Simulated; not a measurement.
The relaxed structure here is a generated cell of SiC: the first start was made by placing the elements on the sites of a structure type, and the end was not matched to a known phase here, so it may be hypothetical. Known forms of SiC include space group No. 186, 216.

The end point of a relaxation of SiC. Space group P6₃/mmc (No. 194), NiAs type. Computed with r2SCAN (plane waves to 500 eV, PAW, scalar-relativistic).

Space group P6₃/mmc (No. 194); a = b = 2.8638 Å, c = 5.0481 Å, α = β = 90.00°, γ = 120.00°

| atom | site | symmetry | x | y | z |
|---|---|---|---|---|---|
| C | 2a | -3m. | 0.0000 | 0.0000 | 0.0000 |
| Si | 2d | -6m2 | 0.6667 | 0.3333 | 0.2500 |

For SiC, the volume per atom is 8.96 Å³, the band gap is zero (metallic) and the density of states at the Fermi level comes out as about 0.27 states/eV/atom (0.05 eV Fermi–Dirac broadening, 19×19×9 k-mesh). The shortest distances is C–Si 2.08 Å; C–C 2.52 Å; Si–Si 2.86 Å. The k-mesh is 19×19×9.

Band energies at high-symmetry points (eV from the Fermi level; labels of this space group; no spin-orbit coupling), from −5 eV up to 1.0 eV:

```
point                 energies
-----  -----------------------
Γ            -1.24 -1.24 -0.62
M            -3.93 -3.90 -0.96
K                  -1.91 -1.91
A      -0.26 -0.26 -0.26 -0.26
L      -3.49 -3.49 -2.79 -2.79
H                  -2.91 -2.91
```

No spin polarisation in the result.

The run could not lower the symmetry of its start; a shaken copy of this end point relaxes with r2SCAN to Cmc2₁ (No. 36), 0.66 eV/atom lower.
